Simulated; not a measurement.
Each is relaxed and computed with an electronic-structure code at the PBE level (PAW). Which is the only metal?
A) AgI, NiAs type
B) TlBr, NiAs type
C) TaSi, NiAs type
D) SiO2, R3m (Si on 3a, O on 3a, O on 3a)

C, TaSi, NiAs type. TaSi: metal; AgI: gap 0.77 eV (indirect); SiO2: gap 3.19 eV (indirect); TlBr: gap 1.92 eV (direct). Constructed cells (a structure type filled with these elements, in neither database checked): TaSi, NiAs type; SiO2, R3m (Si on 3a, O on 3a, O on 3a); TlBr, NiAs type. Typed or built starts, not in the databases checked: AgI, NiAs type. Not the usual ambient phase: AgI, NiAs type; TlBr, NiAs type (the usual one is the CsCl type); SiO2, R3m (Si on 3a, O on 3a, O on 3a). Weakly bound layers computed without a dispersion correction, so the cell and soft constants are ill determined: SiO2, R3m (Si on 3a, O on 3a, O on 3a). All cells were relaxed under the symmetry of their starts (and spin orders); stability against distortions was not tested throughout. Rows with no word on spin ran without spin polarisation. Scalar-relativistic: spin–orbit coupling is off unless named, which matters more the heavier the elements.

Potentials: the later of the program's two PAW sets.
